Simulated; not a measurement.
Ga2Pt (fluorite type, space group Fm-3m)

```yaml
crystal:
  lattice:
    - [0.00000, 3.00448, 3.00448]
    - [3.00448, 0.00000, 3.00448]
    - [3.00448, 3.00448, 0.00000]
  atoms:
    - { symbol: Ga, position: [0.75000, 0.75000, 0.75000] }
    - { symbol: Ga, position: [0.25000, 0.25000, 0.25000] }
    - { symbol: Pt, position: [0.00000, 0.00000, 0.00000] }
```

Two coordinates are scanned: the volume, and the ratio of the stretch along z (the conventional c axis) to the stretch across it. Atoms keep their fractional coordinates.

All values below come from PBE (plane waves to 420 eV, PAW, scalar-relativistic). k mesh 13×13×13 (Γ-centred), Fermi-Dirac smearing 0.05 eV. Compression counts positive. With partly filled bands, the response to shear is sensitive to the k mesh, so small differences along c/a are uncertain. Ga2Pt is run without spin polarisation. Ga2Pt was relaxed with its symmetry unable to fall. Spin-orbit coupling is left out, though Pt is heavy. This is a high-temperature form of Ga2Pt. The last digit holds for this mesh only.

Changes of σzz (GPa) from the point V/V₀ = 1.000, (c/a)/(c/a)₀ = 1.000 when one coordinate moves alone (two changes are said to add if the coupling is within 5 % of the smaller one, nearly so within 20 %):

```
point                               change
----------------------------------  ------
V/V₀ = 1.000, (c/a)/(c/a)₀ = 0.920    1.91
V/V₀ = 1.000, (c/a)/(c/a)₀ = 0.947    1.19
V/V₀ = 1.000, (c/a)/(c/a)₀ = 0.973    0.57
V/V₀ = 0.920, (c/a)/(c/a)₀ = 1.000   11.71
V/V₀ = 0.947, (c/a)/(c/a)₀ = 1.000    7.11
V/V₀ = 0.973, (c/a)/(c/a)₀ = 1.000    3.23
V/V₀ = 1.027, (c/a)/(c/a)₀ = 1.000   -2.61
V/V₀ = 1.053, (c/a)/(c/a)₀ = 1.000   -4.71
V/V₀ = 1.080, (c/a)/(c/a)₀ = 1.000   -6.40
V/V₀ = 1.000, (c/a)/(c/a)₀ = 1.027   -0.45
V/V₀ = 1.000, (c/a)/(c/a)₀ = 1.053   -0.87
V/V₀ = 1.000, (c/a)/(c/a)₀ = 1.080   -1.42
```

Problem. What is the change at V/V₀ = 1.053, (c/a)/(c/a)₀ = 0.920, where both move, and how far is it from the sum?

Solution. The sum of the single changes is -4.71 + (1.91) = -2.80; the calculation gives -2.77, so they add (within 5 % of the smaller single change).

Problem. Do the two effects add at V/V₀ = 0.973, (c/a)/(c/a)₀ = 1.080? Give the computed change.

Solution. The sum of the single changes is 3.23 + (-1.42) = 1.81; the calculation gives 1.92, so the coupling contributes 0.11 (under 20 % of the smaller single change, nearly additive).

Problem. What is the change at V/V₀ = 0.920, (c/a)/(c/a)₀ = 0.920, where both move, and how far is it from the sum?

Solution. The sum of the single changes is 11.71 + (1.91) = 13.62; the calculation gives 13.59, so they add (within 5 % of the smaller single change).

(Under strain, the slope of the energy per volume gives the stress and its curvature an elastic modulus.)
